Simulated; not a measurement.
An input:

Input:
```yaml
crystal:
  lattice:
    - [2.764170052, 0.0, 0.0]
    - [0.0, 2.764170052, 0.0]
    - [0.0, 0.0, 3.9211855557]
  atoms:
    - { symbol: Ir, position: [0.0, 0.0, 0.0] }
    - { symbol: Mo, position: [0.5, 0.5, 0.5] }
kpoints:
  mp_grid: { grid: [15, 15, 11] }
basis: { xc_grid: 2 }
hamiltonian:
  xc: pbe
  pseudopotentials: { paw: { folder: ./paw }, kind: paw }
scf:
  occupations: { method: gaussian, width: 0.1 }
relax:
  f_tol: 0.01
  max_steps: 60
  cell: { stress_tol: 0.015 }
output: { eigenvalues: true }
```

Q: How many symmetry operations and irreducible k-points will the run report?

A: 16 operations, 216 of 2475 k-points.

Q: With a cutoff of 420 eV, how many plane waves at Γ?

A: 585.

It took around 50 core-seconds (rough) on shared server cores.

Space group P4/mmm (L1₀ or tetragonal B2). The start of the workflow was typed in or built on a structure type; neither database checked (COD, Materials Project) lists it. COD files the formula under space group No. 51, so this cell is another polymorph or a model. Its standing as an ambient phase is unchecked. The cell was relaxed with PBE under the symmetry of its start; whether a distortion lowers the energy is not shown. The run is not spin-polarised. Scalar-relativistic: spin–orbit coupling is off unless named, which matters more the heavier the elements.

Potentials: the earlier of the program's two PAW sets.

The program is a plane-wave DFT code.
